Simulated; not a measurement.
One crystal and one scan (frozen-phonon scan) at two levels, PBE (plane waves to 420 eV, PAW, scalar-relativistic) and PBEsol (plane waves to 420 eV, PAW, scalar-relativistic), each from its own relaxed cell and on its own mesh.

The crystal is hypothetical Ir (simple cubic); a phonon pattern at R = (0.5, 0.5, 0.5) is frozen into a 2-atom cell, Q being the largest atomic displacement.

Ir is run without spin polarisation. Ir was placed on the given prototype; in this space group it isn't among the measured cells at hand, so it is a hypothetical phase, unless it forms under other conditions; the measured ambient cells at hand have space group No. 225. Ir was relaxed with its symmetry unable to fall. Spin-orbit coupling is left out, though Ir is heavy. (PBE) On this mesh the relaxed cell isn't quite at rest: it carries a pressure of 0.1 GPa (compression positive) at the zero of the scan. (PBEsol) On this mesh the relaxed cell isn't quite at rest: it carries a pressure of 0.1 GPa (compression positive) at the zero of the scan. With partly filled bands, energies and forces of such displacements shift with the k mesh and the smearing. Both scans cover Q from -0.100 to 0.100 Å. The wavenumbers from finite differences are lower than those from linear response for the same mode, 154 cm⁻¹ (run 1) and 141 cm⁻¹ (run 2), a gap about as large as that between the two levels.

| quantity | run 1 | run 2 |
|---|---|---|
| Lattice constant a (Å) | 2.541 | 2.570 |
| Energy at Q = 0.100 Å (meV/cell) | 120 | 98 |
| Harmonic wavenumber from the curvature (finite differences) (cm⁻¹ (negative: imaginary)) | 142 | 130 |

Which run is which level?

Run 2 is PBE, run 1 is PBEsol. PBE gives the higher value for: lattice constant a. PBE gives the lower value for: energy at Q = 0.100 Å; harmonic wavenumber from the curvature. Both give the same space group of the distorted cell: I4/mmm (No. 139), lowered from Pm-3m. Neither level is exact: the differences show how much the result hangs on the functional.

(For displaced atoms, the force is minus the slope of the energy, and its curvature is a force constant, which sets phonon frequencies.)
